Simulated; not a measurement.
One crystal and one scan (scan of one atom of the cell) at two levels, PBE (plane waves to 420 eV, PAW, scalar-relativistic) and r2SCAN (plane waves to 500 eV, PAW, scalar-relativistic), each from its own relaxed cell and on its own mesh. The cell shown is that of PBE.

TiPbO3 (cubic perovskite)

```xyz
5
Lattice="3.9665 0.0000 0.0000 0.0000 3.9665 0.0000 0.0000 0.0000 3.9665" Properties=species:S:1:pos:R:3 pbc="T T T"
Pb     0.0000     0.0000     0.0000
Ti     1.9833     1.9833     1.9833
O      0.0000     1.9833     1.9833
O      1.9833     1.9833     0.0000
O      1.9833     0.0000     1.9833
```

In each cell atom 5 (O, nearest neighbour Ti at 1.983 Å; its periodic images, 4.0 Å or more away, move with it) moves by s·(0.707, 0.707, 0.000) (along Cartesian [110]), the rest being held.

Energies are smeared free energies. Spin-orbit coupling is left out, though Pb is heavy. The PAW data are the program's earlier set. This is a high-temperature form of TiPbO3. TiPbO3 is run without spin polarisation. TiPbO3 was relaxed with its symmetry unable to fall. Percentages come from the unrounded values. Both scans cover s from -0.200 to 0.200 Å.

Results of PBE:

Lattice constant a (Å): 3.967
Band gap of the relaxed cell, no spin-orbit coupling (eV): 1.66
Energy at s = 0.200 Å (meV/cell): 114.3
Force along the line at s = -0.200 Å (eV/Å): 1.220
Force constant k = d²E/ds² at s = 0 (finite differences) (eV/Å²): 5.32
Symmetry of the curve: even: the same for both signs
Shape of the curve: a single well with its minimum at or next to zero displacement

Q: What does r2SCAN give for the same quantities?

A: 
```csv
quantity,r2SCAN,PBE − r2SCAN
Lattice constant a (Å),3.936,+0.031 (+0.8 %)
"Band gap of the relaxed cell, no spin-orbit coupling (eV)",1.93,-0.27 (-14 %)
Energy at s = 0.200 Å (meV/cell),132.1,-17.8 (-13 %)
Force along the line at s = -0.200 Å (eV/Å),1.404,-0.184 (-13 %)
Force constant k = d²E/ds² at s = 0 (finite differences) (eV/Å²),6.17,-0.85 (-14 %)
```

PBE gives the higher value for: lattice constant a. PBE gives the lower value for: band gap of the relaxed cell, no spin-orbit coupling; energy at s = 0.200 Å; force along the line at s = -0.200 Å; force constant k = d²E/ds² at s = 0. Both give the same symmetry of the curve: even: the same for both signs. Neither level is exact: the differences show how much the result hangs on the functional.

(For displaced atoms, the force is minus the slope of the energy, and its curvature is a force constant, which sets phonon frequencies.)
